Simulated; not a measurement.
# YbN, settings compared

The input file (plane waves):

```yaml
crystal:
  lattice:
    - [2.39820509, 2.39820509, 0.0]
    - [-2.39820509, 2.39820509, 0.0]
    - [0.0, 0.0, 4.79641018]
  atoms:
    - { symbol: Yb, position: [0.0, 0.0, 0.0], spin: 0.9 }
    - { symbol: Yb, position: [0.5, 0.5, 0.5], spin: 0.9 }
    - { symbol: "N", position: [0.0, 0.0, 0.5] }
    - { symbol: "N", position: [0.5, 0.5, 0.0] }
kpoints:
  mp_grid: { grid: [5, 5, 4], shift: [0, 0, 0] }
magnetization:
  spin_polarized: true
scf:
  occupations: { method: fermi_dirac, width: 0.0129 }
hamiltonian:
  pseudopotentials: { kind: paw }
  xc: pbe
  hubbard:
    projectors: all-electron-ortho-atomic
    sites: [{ species: Yb, l: f, u_eff: 4.36 }]
basis:
  ecutwfc: 420
output:
  forces: true
  stress: true
  eigenvalues: true
```

The command:

```bash
dft run input.yaml --threads 1 --pin off --max-ram 2560MiB --backend cpu --events-out ev --progress --plain --runs-dir out
```

Origin of the cell: a known structure type with other elements, at an estimated volume, so it need not be a known compound.

Output of this run (shortened):

```
SCF iter   1: F=—  HF=-28366.066920 eV  Δρ=1.06e-1  dr2=3.10e1  dr2_m=9.42e-4  M=2.000 μB ∫|m|=2.000 μB
SCF iter   2: F=—  HF=-28361.677678 eV  Δρ=4.52e-2  dr2=5.79e0  dr2_m=4.88e-3  M=1.993 μB ∫|m|=1.993 μB
SCF iter   3: F=—  HF=-28361.200878 eV  Δρ=2.75e-2  dr2=1.39e0  dr2_m=1.92e-3  M=2.000 μB ∫|m|=2.000 μB
SCF iter   4: F=—  HF=-28361.191843 eV  Δρ=1.42e-2  dr2=2.76e-1  dr2_m=2.14e-3  M=2.014 μB ∫|m|=2.014 μB  defer=1
SCF iter   5: F=—  HF=-28361.156783 eV  Δρ=2.94e-3  dr2=7.48e-3  dr2_m=2.33e-5  M=2.011 μB ∫|m|=2.011 μB
[… 12 lines left out …]
SCF iter   9: F=—  HF=-28361.343826 eV  Δρ=1.04e-4  dr2=1.20e-5  dr2_m=1.31e-6  M=1.940 μB ∫|m|=1.967 μB  defer=171
SCF iter  10: F=—  HF=-28361.343828 eV  Δρ=2.73e-5  dr2=1.10e-6  dr2_m=1.55e-7  M=1.940 μB ∫|m|=1.967 μB  defer=171
SCF iter  11: F=—  HF=-28361.343827 eV  Δρ=2.94e-5  dr2=1.17e-6  dr2_m=4.89e-8  M=1.940 μB ∫|m|=1.967 μB  defer=171
SCF iter  12: F=—  HF=-28361.343826 eV  Δρ=3.33e-6  dr2=7.99e-9  dr2_m=2.29e-9  M=1.940 μB ∫|m|=1.967 μB
SCF iter  13: F=-28361.343826 eV  HF=-28361.343826 eV  Δρ=9.86e-7  dr2=3.83e-10  dr2_m=1.46e-10  M=1.940 μB ∫|m|=1.967 μB
SCF 1 converged in 13 iterations: F = -28361.343826 eV  dr2 = 3.83e-10
SCF converged after 22 iterations (9 of them in the search for the orbital order of the open f shells)
Magnetization: 1.9402 μB (29.9701 up, 28.0299 down)
Absolute magnetization: 1.9628 μB (∫|ρ↑−ρ↓|, with the PAW one-centre terms)
Spin contamination: 0.0097 ħ² per cell (⟨S²⟩ above its minimum at these occupations)
Per-site moments (μB) at R_I (Å): [(0.912919, 0.989260), (0.912919, 0.989260), (0.038497, 0.989260), (0.038497, 0.989260)]
Free energy (F): -28361.343826 eV
Harris-Foulkes:  -28361.343826 eV  (|F-HF|=5.77e-9)
Internal energy: -28361.341910 eV  (E = F + TS)
E sigma→0 (E₀):  -28361.342868 eV
Entropy (-TS):   -0.001917 eV (-0.479 meV/atom)
Fermi energy:    16.035791 eV
--- Per-component energies (eV) ---
  E_band       = 234.838546
  E_kinetic    = 1009.199997
  E_local      = -10552.791856  (includes V_loc(G=0)·N_el)
  E_nonlocal   = 1088.598331
  E_hartree    = 4523.325778
  E_xc         = -467.757346
  E_vxc        = -587.007296  (∫ρ·V_xc dr)
  E_hubbard    = 0.556943  (on-site DFT+U / exact-exchange correction)
  E_vhub       = -55.889792  (the Hubbard potential's part of the band-sum identity)
  E_paw        = -14904.808752  (= ΣΔE_a)
  E_vpaw       = 286.077720  (= ΣTr[D̂ρ^β])
  E_aug_tail   = 0.000196  (compensation charges beyond the density's cutoff)
  E_ewald      = -9057.665201
  E_smearing   = -0.001917  (= −TS)
[… 3 lines left out …]
  atom   1  Yb    -0.000000     0.000000    -0.000000
  atom   2  Yb    -0.000000     0.000000     0.000000
  atom   3  N     -0.000000     0.000000     0.000000
  atom   4  N     -0.000000     0.000000     0.000000
  max |Σ_I F_I| component: 0.0 eV/Å
--- Stress (GPa, compression-positive) ---
        0.875177       0.857173       0.000000
        0.857173       0.875177       0.000000
        0.000000       0.000000       0.170821
  P = ⅓ Tr σ = 0.6404 GPa (6.404 kbar)
Occupation matrices written to <dir>
```

The same input was run again with these changes:

1. `hamiltonian.xc` pbe → lda
2. `hamiltonian.xc` pbe → pbesol
3. `hamiltonian.hubbard` { projectors: all-electron-ortho-atomic, sites: [{ species: Yb, l: f, u_eff: 4.36 }] } → { sites: [{ species: Yb, l: f, u_eff: 2.0 }], double_counting: fll }; `basis.ecutwfc` 420 → "450 eV"; `scf.algorithm` default → density_mixing
4. `kpoints.mp_grid.grid` [5, 5, 4] → [6, 6, 5]

```
 run        end  SCF iterations  P (GPa)  max force component (eV/Å)  moment (μB)  ΔE(σ→0) (meV/atom)
base  converged              22     0.64                       0.000         1.94                   0
   1  converged              50    -9.48                       0.000         1.87                   –
   2  converged              25    -5.25                       0.000         1.94                   –
   3  converged              45     2.20                       0.000         1.63                   –
   4  converged              23     0.43                       0.000         1.97               -1.82
```

Energies are compared only where functional, datasets, charge and starting cell are the same.

Caveats of the base run: no spin-orbit coupling, though heavy elements are present; one start, so the magnetic state may not be the lowest; the k mesh is coarse if the cell is a metal; typed moments were cut to what the open shells hold.

Time of the base run: 27 s on 1 thread of Intel(R) Xeon(R) 6975P-C (Granite Rapids), with other jobs on the host, peak memory 0.49 GiB, from the program's own first density.
